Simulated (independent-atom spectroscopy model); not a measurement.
X-ray reflectivity of Ti / MgF₂ / Si

Simulated: specular X-ray reflectivity by Parratt recursion with Névot-Croce roughness and Henke factors; no beam divergence or background; θ is the grazing angle of incidence, not 2θ. Photon energy 8047.8 eV; layers from the top.

| layer | density (g/cm³) | thickness (nm) | roughness of its top (nm) |
| --- | --- | --- | --- |
| Ti | 4.34 | 11 | 0.97 |
| MgF₂ | 3.07 | 24.8 | 0.26 |
| Si | 2.33 | substrate | 0.13 |

```
θ (°)  log₁₀ R
 0.08    -0.02
 0.11    -0.03
 0.14    -0.04
 0.17    -0.05
  0.2    -0.07
 0.23    -0.10
 0.26    -0.23
 0.29    -0.52
 0.32    -0.62
 0.35    -0.99
 0.38    -1.19
 0.41    -1.39
 0.44    -1.89
 0.47    -2.30
  0.5    -2.29
 0.53    -2.60
 0.56    -2.72
 0.59    -2.42
 0.62    -2.42
 0.65    -2.65
 0.68    -2.76
 0.71    -2.70
 0.74    -2.83
 0.77    -3.27
  0.8    -3.73
 0.83    -3.65
 0.86    -3.89
 0.89    -4.81
 0.92    -3.95
 0.95    -3.64
 0.98    -3.76
 1.01    -4.01
 1.04    -3.85
 1.07    -3.72
  1.1    -3.86
 1.13    -4.35
 1.16    -4.84
 1.19    -4.66
 1.22    -4.82
 1.25    -5.37
```

The reflectivity stays below one half from 0.29° on. Away from its ends the grid shows 6 minima deeper than 0.02 in log₁₀ R, and log₁₀ R is -5.4 at 1.25°.
